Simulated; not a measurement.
Input file for the program:

Input:
```yaml
crystal:
  lattice:
    - [0.0, 3.3593938358, 3.3593938358]
    - [3.3593938358, 0.0, 3.3593938358]
    - [3.3593938358, 3.3593938358, 0.0]
  atoms:
    - { symbol: In, position: [0.5, 0.5, 0.5] }
    - { symbol: In, position: [0.75, 0.75, 0.75] }
kpoints:
  mp_grid: { grid: [11, 11, 11] }
basis: { xc_grid: 2 }
hamiltonian:
  xc: pbe
  pseudopotentials: { kind: paw }
scf:
  occupations: { method: gaussian, width: 0.1 }
relax:
  f_tol: 0.01
  max_steps: 60
  cell: { stress_tol: 0.004 }
output: { eigenvalues: true }
```

Output (shortened):

```
Pseudopotential: In, paw, valence charge 13
Functional definition: PBE
Crystal: 2 atoms, lattice volume = 75.825 Å³
Basis set: ecut = 420 eV, 1459 PW (Γ), exchange–correlation on 64×64×64 points (8 copies of the dense FFT grid, shifted against one another)
Bands: 17, of which v1, the nominal top of the filled ones, is band 13 counted from 1 (12 counted from 0)
Symmetry: 48 space group operations
Space group: Fd-3m (ITA 227), of the structure as read, at distance tolerance 4.2e-5 Å
k-points: 56 of 1331
SCF iter   1: F=—  HF=-11195.020039 eV  |F-HF|=—  |Δ(HF+E_count)|=         —  Δρ=1.23e-3  dr2=1.76e-3  ethr=1.77e-3  ⟨swp⟩=5.8  Hψ=4787  notcnv=0
preconditioner: auto → LDOS
SCF iter   2: F=—  HF=-11195.019564 eV  |F-HF|=—  |Δ(HF+E_count)|=   4.75e-4  Δρ=1.31e-3  dr2=1.11e-3  ethr=6.77e-6  ⟨swp⟩=2.0  Hψ=2119  notcnv=0
SCF iter   3: F=—  HF=-11195.019234 eV  |F-HF|=—  |Δ(HF+E_count)|=   3.30e-4  Δρ=4.78e-4  dr2=1.56e-4  ethr=4.27e-6  ⟨swp⟩=2.0  Hψ=1652  notcnv=0
SCF iter   4: F=—  HF=-11195.019228 eV  |F-HF|=—  |Δ(HF+E_count)|=   6.05e-6  Δρ=2.58e-4  dr2=4.14e-5  ethr=6.01e-7  ⟨swp⟩=2.0  Hψ=1622  notcnv=0
SCF iter   5: F=—  HF=-11195.019215 eV  |F-HF|=—  |Δ(HF+E_count)|=   1.29e-5  Δρ=1.00e-4  dr2=5.21e-6  ethr=1.59e-7  ⟨swp⟩=2.0  Hψ=1653  notcnv=0
SCF iter   6: F=-11195.019212 eV  HF=-11195.019212 eV  |F-HF|=1.88e-8  |Δ(HF+E_count)|=   2.47e-6  Δρ=6.65e-6  dr2=2.56e-8  ethr=3.85e-10  ⟨swp⟩=5.6  Hψ=5287  notcnv=0
SCF 1 converged in 6 iterations: F = -11195.019212 eV  dr2 = 2.56e-8
relax step   1: F+E_penalty+E_count = -11195.01921244 eV  Δ(F+E_penalty+E_count) = +0.000e0 eV  max|allowed force component| = 1.850e-17 eV/Å  Δτ_max = 0.0000 Å  P = +0.160 GPa  Ω = 75.825 Å³  (6 SCF iters, dr2 threshold 1.00e-7 eV, accepted)
Crystal: 2 atoms, lattice volume = 76.274 Å³
iter 1 solved again at ethr=1.11e-8 eV; its pass at ethr=3.10e-3 eV (dr2=2.88e-6 eV) is discarded
SCF iter   1: F=—  HF=-11195.019406 eV  |F-HF|=—  |Δ(HF+E_count)|=         —  Δρ=1.11e-4  dr2=9.17e-6  ethr=1.11e-8  ⟨swp⟩=3.0  Hψ=6267  notcnv=0
preconditioner: auto → LDOS
SCF iter   2: F=—  HF=-11195.019407 eV  |F-HF|=—  |Δ(HF+E_count)|=   4.74e-7  Δρ=8.03e-5  dr2=3.43e-6  ethr=1.11e-8  ⟨swp⟩=2.0  Hψ=1674  notcnv=0
SCF iter   3: F=—  HF=-11195.019406 eV  |F-HF|=—  |Δ(HF+E_count)|=   8.11e-7  Δρ=2.14e-5  dr2=3.05e-7  ethr=8.31e-9  ⟨swp⟩=2.0  Hψ=1674  notcnv=0
SCF iter   4: F=-11195.019406 eV  HF=-11195.019406 eV  |F-HF|=6.94e-9  |Δ(HF+E_count)|=   6.45e-9  Δρ=4.73e-6  dr2=1.80e-8  ethr=1.56e-10  ⟨swp⟩=5.3  Hψ=4440  notcnv=0
SCF 2 converged in 4 iterations: F = -11195.019406 eV  dr2 = 1.80e-8
relax step   2: F+E_penalty+E_count = -11195.01940587 eV  Δ(F+E_penalty+E_count) = -1.934e-4 eV  max|allowed force component| = 1.966e-16 eV/Å  Δτ_max = 0.0000 Å  P = +0.035 GPa  Ω = 76.274 Å³  energy of the carried Pulay correction = -7.892e-5 eV  (4 SCF …
Crystal: 2 atoms, lattice volume = 76.401 Å³
iter 1 solved again at ethr=1.24e-9 eV; its pass at ethr=3.10e-3 eV (dr2=3.22e-7 eV) is discarded
SCF iter   1: F=—  HF=-11195.019398 eV  |F-HF|=—  |Δ(HF+E_count)|=         —  Δρ=3.45e-5  dr2=8.74e-7  ethr=1.24e-9  ⟨swp⟩=3.0  Hψ=6270  notcnv=0
preconditioner: auto → LDOS
SCF iter   2: F=—  HF=-11195.019398 eV  |F-HF|=—  |Δ(HF+E_count)|=   1.62e-7  Δρ=2.45e-5  dr2=3.24e-7  ethr=1.24e-9  ⟨swp⟩=2.0  Hψ=1674  notcnv=0
SCF iter   3: F=—  HF=-11195.019398 eV  |F-HF|=—  |Δ(HF+E_count)|=   6.45e-8  Δρ=7.11e-6  dr2=3.35e-8  ethr=1.24e-9  ⟨swp⟩=2.0  Hψ=1672  notcnv=0
SCF iter   4: F=-11195.019398 eV  HF=-11195.019398 eV  |F-HF|=5.62e-10  |Δ(HF+E_count)|=  9.26e-10  Δρ=1.63e-6  dr2=2.25e-9  ethr=1.20e-11  ⟨swp⟩=3.0  Hψ=3636  notcnv=0
SCF 3 converged in 4 iterations: F = -11195.019398 eV  dr2 = 2.25e-9
relax step   3: F+E_penalty+E_count = -11195.01939798 eV  Δ(F+E_penalty+E_count) = +7.884e-6 eV  max|allowed force component| = 4.163e-17 eV/Å  Δτ_max = 0.0000 Å  P = +0.001 GPa  Ω = 76.401 Å³  energy of the carried Pulay correction = -1.012e-4 eV  (4 SCF …
Crystal: 2 atoms, lattice volume = 76.401 Å³
iter 1 solved again at ethr=6.24e-7 eV; its pass at ethr=3.10e-3 eV (dr2=1.62e-4 eV) is discarded
SCF iter   1: F=—  HF=-11195.019494 eV  |F-HF|=—  |Δ(HF+E_count)|=         —  Δρ=1.27e-5  dr2=2.69e-8  ethr=6.24e-7  ⟨swp⟩=2.0  Hψ=6937  notcnv=0
preconditioner: auto → LDOS
SCF iter   2: F=—  HF=-11195.019495 eV  |F-HF|=—  |Δ(HF+E_count)|=   6.49e-7  Δρ=7.25e-6  dr2=2.30e-8  ethr=1.03e-10  ⟨swp⟩=3.0  Hψ=2299  notcnv=0
SCF iter   3: F=—  HF=-11195.019495 eV  |F-HF|=—  |Δ(HF+E_count)|=   1.24e-8  Δρ=7.25e-7  dr2=3.39e-10  ethr=8.84e-11  ⟨swp⟩=2.0  Hψ=1618  notcnv=0
SCF iter   4: F=—  HF=-11195.019495 eV  |F-HF|=—  |Δ(HF+E_count)|=  2.98e-10  Δρ=1.85e-7  dr2=4.13e-11  ethr=1.30e-12  ⟨swp⟩=2.0  Hψ=1674  notcnv=0
SCF iter   5: F=—  HF=-11195.019495 eV  |F-HF|=—  |Δ(HF+E_count)|=  2.91e-11  Δρ=3.76e-8  dr2=1.58e-12  ethr=1.59e-13 (applied; sched 1.00e-12)  ⟨swp⟩=2.0  Hψ=1114  notcnv=0
SCF iter   6: F=-11195.019495 eV  HF=-11195.019495 eV  |F-HF|=1.82e-12  |Δ(HF+E_count)|=  3.64e-12  Δρ=4.80e-9  dr2=1.42e-14  ethr=1.00e-12  ⟨swp⟩=2.9  Hψ=3739  notcnv=0
SCF 4 converged in 6 iterations: F = -11195.019495 eV  dr2 = 1.42e-14
relax step   4: F+E_penalty+E_count = -11195.01949479 eV  Δ(F+E_penalty+E_count) = -9.681e-5 eV  max|allowed force component| = 6.245e-17 eV/Å  Δτ_max = 0.0000 Å  P = +0.001 GPa  Ω = 76.401 Å³  stress off target by 5.10e-4 GPa  SCF on the basis re-selected at …
basis re-selected at this cell: Δ(F+E_penalty+E_count) = -9.681e-5 eV, ΔP =  0.000 GPa vs the last step
the relaxation is at rest under the 48 symmetry operations that the run kept from its start: a minimum is not shown …
SCF converged after 6 iterations
Free energy (F): -11195.019495 eV
Harris-Foulkes:  -11195.019495 eV  (|F-HF|=1.82e-12)
Internal energy: -11195.011851 eV  (E = F + TS)
E sigma→0 (E₀):  -11195.015673 eV
Entropy (-TS):   -0.007644 eV (-3.822 meV/atom)
Fermi energy:    5.459831 eV
--- Per-component energies (eV) ---
  E_band       = -165.246042
  E_kinetic    = 481.846537
  E_local      = -2872.287947  (includes V_loc(G=0)·N_el)
  E_nonlocal   = 731.630142
  E_hartree    = 1145.136287
  E_xc         = -430.478265
  E_vxc        = -197.953858  (∫ρ·V_xc dr)
  E_paw        = -8304.680618  (= ΣΔE_a)
  E_vpaw       = -598.753548  (= ΣTr[D̂ρ^β])
  E_aug_tail   = 0.000052  (compensation charges beyond the density's cutoff)
  E_ewald      = -1946.178040
  E_smearing   = -0.007644  (= −TS)
  E_closure    =  0.000000  (closes the sum)
  Σ components = -11195.019495   (vs F -11195.019495, Δ=0.00e0)
  [band-id]    e_kinetic+e_local+e_nonlocal+2·e_hartree+e_vxc+e_vpaw+e_augmentation_tail = -165.246047   (vs E_band -165.246042, Δ=-4.53e-6)
--- Forces (eV/Å), atoms counted from 1 ---
  atom   1  In     0.00000000     0.00000000     0.00000000
  atom   2  In     0.00000000     0.00000000     0.00000000
  max |Σ_I F_I| component: 6.01e-17 eV/Å
--- Stress (GPa, compression-positive) ---
        0.000510       0.000000       0.000000
        0.000000       0.000510       0.000000
        0.000000       0.000000       0.000510
  P = ⅓ Tr σ = 0.0005 GPa (0.005 kbar)
--- Band table (eV; the first three rows and the last of 56) ---
  k-point 0: bands = ["-9.1472", "-9.1472", "-9.1472", "-9.0861", "-9.0861", "-8.7023", "-8.7023", "-8.7023", "-8.6633", "-8.6633", "-2.3572", "7.3746", "7.7054", "7.7054", "7.7054", "9.3752", "9.3752"]
  k-point 1: bands = ["-9.1566", "-9.1566", "-9.1452", "-9.0733", "-9.0733", "-8.7132", "-8.7132", "-8.7058", "-8.6542", "-8.6542", "-2.2790", "6.2369", "7.5211", "7.5211", "8.1768", "9.6004", "9.6004"]
  k-point 2: bands = ["-9.1715", "-9.1715", "-9.1397", "-9.0495", "-9.0495", "-8.7315", "-8.7315", "-8.7151", "-8.6403", "-8.6403", "-2.0476", "4.8566", "7.1669", "7.1669", "8.0331", "10.0157", "10.0157"]
  k-point 55: bands = ["-9.2359", "-9.2259", "-9.0133", "-8.9579", "-8.9061", "-8.8698", "-8.8538", "-8.8059", "-8.5771", "-8.5674", "0.4533", "1.0221", "4.2007", "4.7244", "9.8073", "10.9025", "11.2157"]
--- Relaxed structure (3 steps of the walk, 3 accepted, 1 SCFs on fresh bases) ---
  F+E_penalty+E_count = -11195.01949479 eV   max|allowed force component| = 6.245e-17 eV/Å   (the final SCF, on the basis selected at the relaxed cell)
  cell:  # Å, volume = 76.4012 Å³
    - [0.0, 3.3678802004420296, 3.3678802004420296]
    - [3.3678802004420296, 0.0, 3.3678802004420296]
    - [3.3678802004420296, 3.3678802004420296, 0.0]
  atoms:
    - { symbol: In, position: [0.5, 0.5, 0.5] }
    - { symbol: In, position: [0.75, 0.75, 0.75] }
```

Cost: roughly 13 core-seconds on shared cores.

The start of the workflow was typed in or built on a structure type; neither database checked (COD, Materials Project) lists it. It is not the phase usual at ambient conditions (space group No. 139). Symmetry was held in the PBE relaxation; its stability against distortions is not shown here. Scalar-relativistic: spin–orbit coupling is off unless named, which matters more the heavier the elements.

Potentials: the later of the program's two PAW sets.

The program is a plane-wave DFT code.
